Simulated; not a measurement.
LiBr:
```xyz
2
Lattice="0.0000 2.7400 2.7400 2.7400 0.0000 2.7400 2.7400 2.7400 0.0000" Properties=species:S:1:pos:R:3 pbc="T T T"
Li     0.0000     0.0000     0.0000
Br     2.7400     2.7400     2.7400
```

Relaxed with r²SCAN. Special points in fractions of this cell's reciprocal vectors: Γ (0.000, 0.000, 0.000); X (0.500, 0.000, 0.500); U (0.625, 0.250, 0.625); K (0.375, 0.375, 0.750); L (0.500, 0.500, 0.500); W (0.500, 0.250, 0.750).

**Question.** List the band energies nearest the valence-band maximum at these points for DFT-r²SCAN with PAW potentials.

**Answer.** In eV from the valence-band maximum; about four levels below and three above (degenerate sets whole), none deeper than 8.9 eV; points with the same levels are listed once.

| k | below | above |
|---|---|---|
| Γ | 0.00 0.00 0.00 | 5.87 11.23 11.23 11.23 |
| X | -2.96 -1.17 -1.17 | 7.01 7.72 12.83 |
| U | -2.55 -1.90 -0.89 | 7.40 9.50 11.28 |
| L | -2.96 -0.29 -0.29 | 6.41 8.92 8.92 |
| W | -2.20 -2.20 -1.18 | 8.84 9.52 10.26 10.26 |

Space group Fm-3m (rock salt). Symmetry was held in the r²SCAN relaxation; phonons on a q-mesh show no instability. Scalar-relativistic: spin–orbit coupling is off unless named, which matters more the heavier the elements.

Potentials: the later of the program's two PAW sets.
